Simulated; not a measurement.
BaLiF3 (cubic perovskite, Pm-3m) at seven volumes, r²SCAN in a plane-wave PAW code, scaled uniformly. One row is withheld.

```json
[
 {"V (Å³/atom)": "11.488", "P (GPa)": "9.42", "gap on the k-mesh (eV)": "7.55"},
 {"V (Å³/atom)": "11.867", "P (GPa)": "5.73", "gap on the k-mesh (eV)": "7.50"},
 {"V (Å³/atom)": "12.246", "P (GPa)": "2.62", "gap on the k-mesh (eV)": "7.45"},
 {"V (Å³/atom)": "12.624", "P (GPa)": "0.00", "gap on the k-mesh (eV)": "7.40"},
 {"V (Å³/atom)": "13.003", "P (GPa)": "-2.21", "gap on the k-mesh (eV)": "7.34"},
 {"V (Å³/atom)": "13.382", "P (GPa)": "?", "gap on the k-mesh (eV)": "?"},
 {"V (Å³/atom)": "13.761", "P (GPa)": "-5.63", "gap on the k-mesh (eV)": "7.23"}
]
```

**Question.** Fit the shown pressures and predict the withheld one.

**Answer.** Third-order Birch–Murnaghan: P = (3/2)B₀(x^(7/2) − x^(5/2))[1 + (3/4)(B′ − 4)(x − 1)] with x = (V₀/V)^(2/3). Least squares on the six rows gives V₀ = 12.625 Å³/atom, B₀ = 79.98 GPa, B′ = 4.70. At V = 13.382, x = 0.9619 and P = -4.06 GPa. The run itself gave -4.07 GPa.

**Question.** Do the same for the gap.

**Answer.** A parabola in y = ln(V/V₀) gives E_g = 7.40 + (-1.8)y + (-2)y² eV; at y = 0.0582 that is 7.29 eV. The run gave 7.29 eV.

The workflow started from a Materials Project entry (that database holds measured and hypothetical structures alike); the Crystallography Open Database copy checked does not list it. Its standing as an ambient phase is unchecked. The cell was relaxed with r²SCAN under the symmetry of its start; whether a distortion lowers the energy is not shown. Spin–orbit coupling is left out wherever it is not named.

Potentials: the later of the program's two PAW sets.
